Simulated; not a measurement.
NiSb2Te4:
```xyz
7
Lattice="4.1567 0.0000 0.0000 -2.0784 3.5998 0.0000 0.0000 0.0000 47.0000" Properties=species:S:1:pos:R:3 pbc="T T F"
Te     0.0000     0.0000    28.6707
Sb     2.0784     1.1999    20.0457
Te     2.0784     1.1999    24.8697
Sb     0.0000     2.3999    26.9543
Te     0.0000     2.3999    22.1303
Ni     0.0000     0.0000    23.5000
Te     0.0000     0.0000    18.3293
```
The run is spin-polarised; directions of the spins, atom by atom: 0 0 0 0 0 ↑ 0.
The layer is periodic in x and y and isolated along z.

Relaxed with r²SCAN+D4. Special points in fractions of this cell's reciprocal vectors: Γ (0.000, 0.000, 0.000); M (0.500, 0.000, 0.000); K (0.333, 0.333, 0.000).

Question: List the band energies nearest the valence-band maximum at these points for r²SCAN+D4 (plane waves, PAW).

Answer: In eV from the valence-band maximum; about four levels below and three above (degenerate sets whole), none deeper than 8.9 eV; points with the same levels are listed once.

```csv
k,below,above
Γ ↑,-1.12 -1.12 -0.65 -0.65 -0.39,0.95 1.09 1.09
M ↑,-2.46 -1.61 -1.08 -0.75,0.59 1.49 1.68
K ↑,-2.36 -2.36 -0.62 -0.62,1.27 1.81 1.81
Γ ↓,-1.05 -0.95 -0.95 -0.21,0.40 0.40 1.00
M ↓,-2.01 -1.90 -1.63 -1.48,0.40 0.44 0.75
K ↓,-1.91 -1.91 -1.65 -1.65,0.53 0.53 1.45
```

Space group P-3m1 (MnBi2Te4-type). The layer was typed in or built on a layer type; whether it exists free-standing was not checked. The r²SCAN+D4 relaxation kept the symmetry of its start; whether a distortion lowers the energy is not shown. Spin order of the final state: ferromagnetic, the only order run, not a proven ground state. The cell computed holds one magnetic atom, so no antiferromagnetic order was within reach. Other orbital occupations within this spin state were not tried. No Hubbard U is applied. Spin–orbit coupling is left out wherever it is not named.

Potentials: the later of the program's two PAW sets.
